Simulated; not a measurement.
**ScTa3F: balancing the decomposition**

These are results of DFT PBE, scalar-relativistic, plane waves, PAW, not measurements. All cells share a 420 eV cutoff and Γ-centred k meshes spaced at most about 0.3 Å⁻¹ (about 0.25 or finer for metals, 2π included). No spin polarisation.

Formation energies are uncorrected and refer to the elements' standard structures at the same level (F₂ as a molecule).

These are static total energies at zero pressure. Spin–orbit coupling, which can matter for Ta, is left out. A magnetic state wasn't ruled out in cells without spin, among them ScTa3F P4/mmm.

A trial structure of ScTa3F (reached from: random cell; relaxed: space group P4/mmm (No. 123), a = 3.346 Å, c = 7.564 Å) has a formation energy of -0.599 eV/atom. At its composition the lowest mixture among the elements and 3 reference phases computed alike (others may be missing) consists of these:

```json
{"phase": "Sc (solid)", "source": "element", "ΔE_f (eV/atom)": "0.000"}
{"phase": "Ta (solid)", "source": "element", "ΔE_f (eV/atom)": "-0.001"}
{"phase": "ScF3 (Pm-3m)", "source": "Materials Project", "ΔE_f (eV/atom)": "-3.968"}
```

The lowest database cell of Ta (-0.001) lies slightly below the reference, hence the non-zero entry.

Question: Write the balanced decomposition and find its energy per atom, per formula unit and per mole of formula units.

Answer: Balancing Sc, Ta and F gives 3 ScTa3F → 2 Sc + 9 Ta + ScF3. The left side holds 15 atoms, and the products take 2/15 (Sc), 9/15 (Ta) and 4/15 (ScF3) of them. The mixture therefore lies at 2/15 × (0.000) + 9/15 × (-0.001) + 4/15 × (-3.968) = -1.059 eV/atom. The reaction energy is -1.059 − (-0.599) = -0.460 eV/atom. Times 5 atoms that is -2.300 eV per ScTa3F, and times 96.485 it is -222 kJ per mole of ScTa3F. Decomposition is downhill, so the trial structure is unstable against this mixture.
